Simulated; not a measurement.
An elastic tensor (GPa, Voigt order, standard axes) from PBEsol (plane waves, PAW):

```
80.8  36.9  36.9   0.0   0.0   0.0
36.9  80.8  36.9   0.0   0.0   0.0
36.9  36.9  80.8   0.0   0.0   0.0
 0.0   0.0   0.0  39.1   0.0   0.0
 0.0   0.0   0.0   0.0  39.1   0.0
 0.0   0.0   0.0   0.0   0.0  39.1
```

Problem. Which of these materials gives this?
(A) GaAs, Pa-3 (Ga on 8c, As on 8c)
(B) GaN, rock salt
(C) GaSb, zinc blende
(D) BN, zinc blende

Solution. C, GaSb, zinc blende

Space group F-43m (zinc blende). The cell was relaxed with PBEsol under the symmetry of its start; phonons on a q-mesh show no instability. As this level gives no gap, shear constants depend on the k-mesh and smearing (Fermi–Dirac, 0.1 eV here). Spin–orbit coupling is left out wherever it is not named.

Potentials: the earlier of the program's two PAW sets. The files were generated under PBE; for other functionals the program regenerates the frozen cores, and for LDA and PBEsol the local potential too.
